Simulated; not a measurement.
An unnamed-code run. Input:

Unnamed-code input:
```yaml
crystal:
  lattice:
    - [3.1999998735, 0.0, 0.0]
    - [-1.5999999368, 2.7712811826, 0.0]
    - [0.0, 0.0, 5.0624]
  atoms:
    - { symbol: Hf, position: [0.3333333333, 0.6666666667, 0.75] }
    - { symbol: Hf, position: [0.6666666667, 0.3333333333, 0.25] }
kpoints:
  mp_grid: { grid: [12, 12, 7] }
basis: { xc_grid: 2 }
hamiltonian:
  xc: pbe
  pseudopotentials: { kind: paw }
scf:
  occupations: { method: gaussian, width: 0.1 }
relax:
  f_tol: 0.02
  max_steps: 150
  cell: {}
output: { eigenvalues: true }
```

Output (shortened):

```
Relaxation: its limit of steps is 150 (relax.max_steps)
Pseudopotentials: kind: paw
Pseudopotential: Hf, paw, valence charge 26
Functional definition: PBE
Crystal: 2 atoms, lattice volume = 44.894 Å³
Basis set: ecut = 420 eV, 881 PW (Γ), exchange–correlation on 48×48×72 points (8 copies of the dense FFT grid, shifted against one another)
Bands: 32, of which v1, the nominal top of the filled ones, is band 26 counted from 1 (25 counted from 0)
Symmetry: 24 space group operations
Space group: P63/mmc (ITA 194), of the structure as read, at distance tolerance 3.6e-5 Å
k-points: 76 of 1008
Initial wavefunctions: pseudopotential atomic-orbital guess
Eigensolver: davidson
Functional: x = pbe(κ = 0.804, μ = 0.2195149727645171), c = pbe(β = 0.06672455060314922)
all-band conjugate gradients solve this SCF's bands
SCF 1 converged in 6 iterations: F = -31442.727617 eV  dr2 = 4.96e-8
relax step   1: F+E_penalty+E_count = -31442.72761718 eV  Δ(F+E_penalty+E_count) = +0.000e0 eV  max|allowed force component| = 8.327e-17 eV/Å  Δτ_max = 0.0000 Å  P = +0.475 GPa  Ω = 44.894 Å³  (6 SCF iters, dr2 threshold 1.00e-7 eV, accepted)
density extrapolation: transplant  |δρ|_rms = 2.832e-2 e/Å³  SAD shift = 2.423e-2 e/Å³
Crystal: 2 atoms, lattice volume = 45.375 Å³
Initial density: handed on by an earlier stage of this run
Initial wavefunctions: those handed on with the density
SCF 2 converged in 5 iterations: F = -31442.727186 eV  dr2 = 1.71e-8
relax step   2: F+E_penalty+E_count = -31442.72718638 eV  Δ(F+E_penalty+E_count) = +4.308e-4 eV  max|allowed force component| = 8.327e-17 eV/Å  Δτ_max = 0.0000 Å  P = -0.664 GPa  Ω = 45.375 Å³  energy of the carried Pulay correction = -1.344e-4 eV  (5 SCF …
density extrapolation: transplant  |δρ|_rms = 2.830e-2 e/Å³  SAD shift = 1.413e-2 e/Å³
Crystal: 2 atoms, lattice volume = 45.093 Å³
SCF 3 converged in 8 iterations: F = -31442.727854 eV  dr2 = 5.58e-13
relax step   3: F+E_penalty+E_count = -31442.72785390 eV  Δ(F+E_penalty+E_count) = -2.367e-4 eV  max|allowed force component| = 9.252e-17 eV/Å  Δτ_max = 0.0000 Å  P = -0.004 GPa  Ω = 45.093 Å³  energy of the carried Pulay correction = -5.593e-5 eV  (8 SCF iters, accepted)
Crystal: 2 atoms, lattice volume = 45.093 Å³
Initial wavefunctions: pseudopotential atomic-orbital guess (no wavefunctions were taken with the density)
SCF 4 converged in 4 iterations: F = -31442.727913 eV  dr2 = 1.25e-11
relax step   4: F+E_penalty+E_count = -31442.72791316 eV  Δ(F+E_penalty+E_count) = -5.927e-5 eV  max|allowed force component| = 7.401e-17 eV/Å  Δτ_max = 0.0000 Å  P = -0.004 GPa  Ω = 45.093 Å³  stress off target by 4.99e-3 GPa  SCF on the basis re-selected at …
SCF converged after 4 iterations
Stability not checked: this state was not tested for a lower state beside it, because too few of the mixer's solves of this state at the end of the SCF gave a …
Free energy (F): -31442.727913 eV
Harris-Foulkes:  -31442.727913 eV  (|F-HF|=7.28e-12)
Internal energy: -31442.720295 eV  (E = F + TS)
E sigma→0 (E₀):  -31442.724104 eV
Entropy (-TS):   -0.007618 eV (-3.809 meV/atom)
Fermi energy:    19.744439 eV
--- Per-component energies (eV) ---
  E_band       = 62.769340
  E_kinetic    = 847.855397
  E_local      = -10184.048159  (includes V_loc(G=0)·N_el)
  E_nonlocal   = -2488.746640
  E_hartree    = 4787.960459
  E_xc         = -600.116028
  E_vxc        = -532.234878  (∫ρ·V_xc dr)
  E_paw        = -13855.521249  (= ΣΔE_a)
  E_vpaw       = 2844.023096  (= ΣTr[D̂ρ^β])
  E_aug_tail   = -0.000002  (compensation charges beyond the density's cutoff)
  E_ewald      = -9950.104072
  E_smearing   = -0.007618  (= −TS)
  E_closure    =  0.000000  (closes the sum)
  Σ components = -31442.727913   (vs F -31442.727913, Δ=0.00e0)
--- Forces (eV/Å), atoms counted from 1 ---
  atom   1  Hf     0.00000000     0.00000000     0.00000000
  atom   2  Hf     0.00000000     0.00000000     0.00000000
  max |Σ_I F_I| component: 7.40e-17 eV/Å
--- Stress (GPa, compression-positive) ---
       -0.003331       0.000000       0.000000
        0.000000      -0.003331       0.000000
        0.000000       0.000000      -0.004987
  P = ⅓ Tr σ = -0.0039 GPa (-0.039 kbar)
  The stress holds the Pulay correction. Without it, at fixed plane waves, as pw.x and ABINIT print it: P = -0.0485 GPa
  The stress includes an estimate of the error left by incomplete SCF convergence (largest component -0.0002 GPa).
--- Band table (eV; the first three rows and the last of 76) ---
  k-point 0: bands = ["-42.1982", "-42.1293", "-11.3254", "-10.6038", "-10.6038", "-10.4783", "-10.4783", "-10.4776", "7.8334", "7.8664", "7.8670", "7.8670", "7.8683", "7.8683", "7.8733", "7.8790", "7.8790", "7.8871", "7.9056", "7.9056", "7.9460", "7.9495", …
  k-point 1: bands = ["-42.1948", "-42.1327", "-11.2861", "-10.5976", "-10.5976", "-10.5225", "-10.4846", "-10.4846", "7.8340", "7.8572", "7.8572", "7.8686", "7.8688", "7.8734", "7.8734", "7.8808", "7.8808", "7.8883", "7.9090", "7.9090", "7.9461", "7.9493", …
  k-point 2: bands = ["-42.1853", "-42.1423", "-11.1744", "-10.6465", "-10.5803", "-10.5803", "-10.5021", "-10.5021", "7.8365", "7.8511", "7.8511", "7.8596", "7.8633", "7.8633", "7.8741", "7.8886", "7.8941", "7.8941", "7.9128", "7.9128", "7.9466", "7.9488", …
  k-point 75: bands = ["-42.1248", "-42.1248", "-11.1218", "-11.1218", "-10.9530", "-10.8926", "-10.6173", "-10.6173", "7.8587", "7.8663", "7.8663", "7.8691", "7.8762", "7.8762", "7.8803", "7.8857", "7.8857", "7.8886", "7.8889", "7.8889", "7.9283", "7.9283", …
  band table: 32 of 32 bands, residual norms ≤ 1.0e-3 eV
--- Relaxed structure (3 steps of the walk, 2 accepted, 1 SCFs on fresh bases) ---
  F+E_penalty+E_count = -31442.72791316 eV   max|allowed force component| = 7.401e-17 eV/Å   (the final SCF, on the basis selected at the relaxed cell)
to start a new deck from the relaxed geometry:
  cell:  # Å, volume = 45.0933 Å³
    - [3.204877530298017, 2.8911519166400904e-11, 0.0]
    - [-1.6024387651740466, 2.7755053572415584, 0.0]
    - [0.0, 0.0, 5.06942674671885]
  atoms:
    - { symbol: Hf, position: [0.3333333333333333, 0.6666666666666666, 0.75] }
    - { symbol: Hf, position: [0.6666666666666666, 0.3333333333333333, 0.24999999999999994] }
```

Cost: roughly 21 core-seconds on shared cores.

Space group P6_3/mmc (hcp (Mg type)). The cell was relaxed with PBE under the symmetry of its start. The run is not spin-polarised. Scalar-relativistic: spin–orbit coupling is off unless named, which matters more the heavier the elements.

Potentials: the later of the program's two PAW sets.

The unnamed code is a plane-wave DFT program.
